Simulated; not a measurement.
# How the vibrations of CdPd change with volume

Level of theory: DFT LDA, scalar-relativistic, plane waves, PAW. Cutoff 420 eV, 14×14×12 k-points (Γ-centred), Fermi-Dirac smearing of 0.15 eV. No spin polarisation. Phonons by linear response, acoustic sum rule imposed.

Relaxed structure:
```
CELL_PARAMETERS angstrom
2.96888 0.00000 0.00000
0.00000 2.96888 0.00000
0.00000 0.00000 3.61364
ATOMIC_POSITIONS crystal
Cd 0.00000 0.00000 0.00000
Pd 0.50000 0.50000 0.50000
```

In a metal, frequencies depend on the k mesh and the smearing, soft modes most.

Cells at 0.98 and 1.02 times the equilibrium volume were relaxed in shape and atoms as far as symmetry leaves them free; γ = −d ln ν / d ln V, modes matched by rank.

(1) Give the optical frequencies at Γ (cm⁻¹) at the three volumes and the mode Grüneisen parameters.

(2) What pressures hold the two strained cells, and what bulk modulus follows?

## Answers

(1)
```json
{"0.98 V": "163", "V": "156", "1.02 V": "149", "γ": "2.31", "degeneracy": "2"}
{"0.98 V": "205", "V": "194", "1.02 V": "185", "γ": "2.58", "degeneracy": "1"}
```

(2) 3.32 GPa at 0.98 V and -2.92 GPa at 1.02 V, so B = −dP/d ln V ≈ 156 GPa.

Wall-clock times, where recorded: LDA fixed-volume relaxation (2 runs, 2 atoms), 29 to 33 s each; LDA cell relaxation (2 atoms), 49 s; LDA phonon run (3 runs), 2 to 2.2 min each. They ran on one thread of Arm Neoverse V1 or Arm Neoverse V2. This isn't a like-for-like benchmark. The hosts were shared, and the program was a development build.
